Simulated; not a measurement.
A starting guess for GaNi3C:

```xyz
5
Lattice="3.8467 0.0000 0.0000 0.0000 3.8467 0.0000 0.0000 0.0000 3.8467" Properties=species:S:1:pos:R:3 pbc="T T T"
Ga     0.0000     0.0000     0.0000
C      1.9233     1.9233     1.9233
Ni     0.0000     1.9233     1.9233
Ni     1.9233     1.9233     0.0000
Ni     1.9233     0.0000     1.9233
```

Spin-polarised; directions of the starting spins, atom by atom: 0 0 ↑ ↑ ↑.

Task: What pressure does plane-wave PAW PBE find here?

Result: -8.7 GPa.

Task: Cell and atoms are relaxed under the start's symmetry. What changes?

Result: The volume shrinks by 4.8 % and the energy changes by -16 meV/atom; space group Pm-3m. Structure at the end of this first relaxation, on a coarse k-mesh:
```xyz
5
Lattice="3.7840 0.0000 0.0000 0.0000 3.7840 0.0000 0.0000 0.0000 3.7840" Properties=species:S:1:pos:R:3 pbc="T T T"
Ga     0.0000     0.0000     0.0000
C      1.8920     1.8920     1.8920
Ni     0.0000     1.8920     1.8920
Ni     1.8920     1.8920     0.0000
Ni     1.8920     0.0000     1.8920
```

The cell is a constructed one: a structure type filled with these elements; the Crystallography Open Database copy checked does not list it. Its standing as an ambient phase is unchecked. The cell was relaxed with PBE under the symmetry of its start; its stability against distortions is not shown here. The workflow began spin-polarised and lost its moments.

Potentials: the later of the program's two PAW sets.
